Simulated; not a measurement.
# Polymorphs of YCl

13 relaxations of YCl ended in 9 distinct structures. Calculation: PBEsol (plane waves to 420 eV, PAW, scalar-relativistic).

| # | space group | Pearson | type | E − E(lowest) (eV/atom) | V (Å³/atom) | coordination | runs ending here | spin order |
|---|---|---|---|---|---|---|---|---|
| 1 | R-3m | hR4 | – | 0.00 | 28.38 | – | 2 | ferromagnetic |
| 2 | Pmmm | oP6 | – | 0.03 | 24.23 | – | 2 | non-magnetic |
| 3 | P4/nmm | tP4 | AFLOW prototype AB_tP4_129_c_c (B11, as in TiCu) | 0.04 | 22.77 | – | 2 | non-magnetic |
| 4 | Imma | oI8 | – | 0.30 | 23.20 | – | 1 | non-magnetic |
| 5 | R-3m | hR2 | – | 0.31 | 20.42 | – | 1 | non-magnetic |
| 6 | Fm-3m | cF8 | rock salt type | 0.31 | 20.39 | Cl 6 (octahedral), Y 6 (octahedral) | 1 | non-magnetic |
| 7 | P4/mmm | tP2 | – | 0.36 | 24.89 | – | 2 | non-magnetic |
| 8 | Pm-3m | cP2 | CsCl type | 0.47 | 19.69 | Y 8 (cubic), Cl 8 (cubic) | 1 | non-magnetic |
| 9 | P6/mmm | hP6 | – | 1.71 | 51.96 | – | 1 | non-magnetic |

Coordination numbers (neighbours up to the widest gap in distance over summed covalent radii, below 1.35; n+m marks a second, longer set; metal–metal contacts left out). All are gapless at this level. R-3m, hR4, ferromagnetic is the lowest of the structures calculated here.

Space group R-3m, hexagonal axes (No. 166); a = 3.6942 Å, b = 3.6942 Å, c = 28.8206 Å, α = 90.00°, β = 90.00°, γ = 120.00°

| atom | site | symmetry | x | y | z |
|---|---|---|---|---|---|
| Y | 6c | 3m | 0.0000 | 0.0000 | 0.2148 |
| Cl | 6c | 3m | 0.0000 | 0.0000 | 0.3925 |
(The calculation used a cell of 4 atoms; values per cell refer to that cell.)

1 run with a doubtful electronic state, a coarser numerical grid, an end not at rest or a source that can't be used is left out. 2 generated cells of layers, chains or molecules, poorly bound without dispersion, are left out. Each run could gain symmetry but not lose that of its start, so entries can be saddle points. From databases, or of a type measured for this composition: R-3m, hR4, ferromagnetic; the others are generated cells (placed on structure types, drawn at random, substituted or restacked) that were not matched to a known phase here. Each structure is listed in the lowest spin state found for it. Static energies at zero pressure. Each cell has its own k-point mesh; energy differences are given only to the digits this allows. Spin states reached: ferromagnetic, non-magnetic; non-magnetic ones ran without spin or lost their moments; spin orders were not searched systematically. No Hubbard U is applied. Without a van der Waals term the distances between weakly bound units are poorly fixed.
